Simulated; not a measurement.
GaS5 and its competing phases

These are results of DFT PBE, scalar-relativistic, plane waves, PAW, not measurements. All cells share a 420 eV cutoff and Γ-centred k meshes spaced about 0.3 Å⁻¹ or finer (0.25 for metals, 2π included). No spin polarisation.

Energies over the elements count from the elements' standard structures at the same level, with no fitted energy shifts.

Temperature and zero-point effects are left out. In GaS5 I-4 an odd number of electrons in the primitive cell allows no gap without spin; a larger cell or a magnetic state could open one. The reference form of S is held partly by dispersion forces, which this level lacks.

The competitors are the elements and 2 reference phases of this chemical system (from databases or known types: Ga2S3, GaS), relaxed at the same level; other known phases may be missing.

The candidate was reached from: a cell proposed by chemical analogy.

```
Ga S
1.0
    -3.42577    3.42577    2.54893
     3.42577   -3.42577    2.54893
     3.42577    3.42577   -2.54893
Ga S
1 5
Cartesian
  3.4258 0.0000 1.2745
  1.5770 1.9290 2.7699
  1.4967 5.0027 -0.2209
  1.8488 1.4967 0.2209
  1.9290 -1.5770 2.3280
  0.0000 0.0000 0.0000
```

**Question.** Is it stable, and against what?

**Answer.** Not stable. Its formation energy is 0.207 eV/atom. The lowest competing mixture at this composition is this:

```
phase  space group   source  share of atoms  ΔE_f (eV/atom)
    S            -  element          0.5833         -0.0011
Ga2S3   Cc (No. 9)      COD          0.4167          -0.671
```

The lowest database cell of S (-0.0011) lies slightly below the reference, hence the non-zero entry.

The mixture lies at -0.280 eV/atom, and the candidate lies 0.49 eV/atom above it. The candidate matches no cell in the subsets of the Crystallography Open Database and the Materials Project at hand. The margin is far too high for a likely synthesis. It holds S–S units of three or more atoms (shortest 2.39 Å).
